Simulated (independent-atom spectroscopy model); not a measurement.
**X-ray reflectivity of Ga₂O₃ / B₄C / CuO / Cr / SiO₂**

Model calculation of the specular X-ray reflectivity by Parratt recursion with Névot-Croce roughness and Henke factors; no beam divergence or background; θ is the grazing angle of incidence, not 2θ. Photon energy 8047.8 eV; layers from the top.

| layer | density (g/cm³) | thickness (nm) | roughness of its top (nm) |
| --- | --- | --- | --- |
| Ga₂O₃ | 5.01 | 6.02 | 0.13 |
| B₄C | 2.49 | 18.5 | 0.6 |
| CuO | 5.62 | 22.8 | 0.73 |
| Cr | 6.18 | 15.3 | 0.56 |
| SiO₂ | 2.2 | substrate | 0.51 |

(θ (°), log₁₀ R): (0.070, 0.00), (0.090, -0.01), (0.110, -0.01), (0.130, -0.01), (0.150, -0.01), (0.170, -0.01), (0.190, -0.02), (0.210, -0.02), (0.230, -0.03), (0.250, -0.06), (0.270, -0.08), (0.290, -0.03), (0.310, -0.05), (0.330, -0.27), (0.350, -0.77), (0.370, -2.06), (0.390, -0.64), (0.410, -0.92), (0.430, -0.86), (0.450, -0.99), (0.470, -1.49), (0.490, -1.29), (0.510, -1.87), (0.530, -2.06), (0.550, -1.44), (0.570, -1.76), (0.590, -2.03), (0.610, -1.64), (0.630, -1.86), (0.650, -2.71), (0.670, -2.55), (0.690, -3.02), (0.710, -2.97), (0.730, -2.27), (0.750, -2.47), (0.770, -3.71), (0.790, -2.64), (0.810, -2.57), (0.830, -3.37), (0.850, -3.14)

The reflectivity stays below one half from 0.35° on. Away from its ends the grid shows 10 minima deeper than 0.02 in log₁₀ R, and log₁₀ R is -3.1 at 0.85°. Above the critical angle this step would barely resolve the fastest fringes.
